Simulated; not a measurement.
NbIr:
```cif
data_IrNb
_chemical_formula_sum 'Nb1 Ir1'
_space_group_name_H-M_alt 'P4/mmm'
_space_group_IT_number 123
_space_group_name_Hall '-P 4 2'
_cell_length_a 2.82303
_cell_length_b 2.82303
_cell_length_c 3.83720
_cell_angle_alpha 90.000
_cell_angle_beta 90.000
_cell_angle_gamma 90.000
loop_
_atom_site_label
_atom_site_type_symbol
_atom_site_symmetry_multiplicity
_atom_site_Wyckoff_symbol
_atom_site_fract_x
_atom_site_fract_y
_atom_site_fract_z
_atom_site_occupancy
Nb1 Nb 1 d 0.50000 0.50000 0.50000 1
Ir1 Ir 1 a 0.00000 0.00000 0.00000 1
```

Relaxed at zero pressure with plane-wave PAW LDA.

The volume is raised by 9 % and shape and atoms relax at that volume. What pressure results, and how do the axes share the change?

-20.9 GPa; a 3.1 %, b 3.1 %, c 2.5 %; the energy rises by 97 meV/atom.

Give the new structure.


Space group P4/mmm (No. 123); a = b = 2.911 Å, c = 3.933 Å, α = β = γ = 90.00°

| atom | site | symmetry | x | y | z |
|---|---|---|---|---|---|
| Nb | 1d | 4/mmm | 0.5000 | 0.5000 | 0.5000 |
| Ir | 1a | 4/mmm | 0.0000 | 0.0000 | 0.0000 |

The phase is kept; no other phase was compared at this pressure.

The workflow started from a Materials Project entry (that database holds measured and hypothetical structures alike); the Crystallography Open Database files this formula in space group No. 123, but the cells were not matched. Its standing as an ambient phase is unchecked. The cell was relaxed with LDA under the symmetry of its start; of distortions, only those at the zone centre were tested. No spin polarisation was allowed. Axis ratios of metals converge slowly with the k-mesh, so a and c are less sure than the volume. Spin–orbit coupling is left out wherever it is not named.

Potentials: the later of the program's two PAW sets.
